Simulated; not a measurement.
In DFT-HSE06 with PAW potentials, GeTe in the rock salt structure (Fm-3m) relaxes to a = 5.973 Å. Te has 6 nearest neighbours from 2.99 Å (octahedral); Ge has 6 nearest neighbours from 2.99 Å (octahedral).

The Kohn–Sham gap is 0.49 eV (direct). The valence maximum lies at L and the conduction minimum at L (4 equivalent valleys).

An equation-of-state fit gives a bulk modulus of 54.8 GPa. Bader charges are Te -0.52, Ge +0.52 e.

This is a known high-temperature phase of the composition, computed here at zero pressure and temperature. The cell was relaxed with HSE06 under the symmetry of its start; its stability against distortions is not shown here. The hybrid was solved on a coarse mesh, the path and, where they were found, the r²SCAN edge points; its band edges are the extreme levels among these. Scalar-relativistic: spin–orbit coupling is off unless named, which matters more the heavier the elements.

Potentials: the later of the program's two PAW sets.
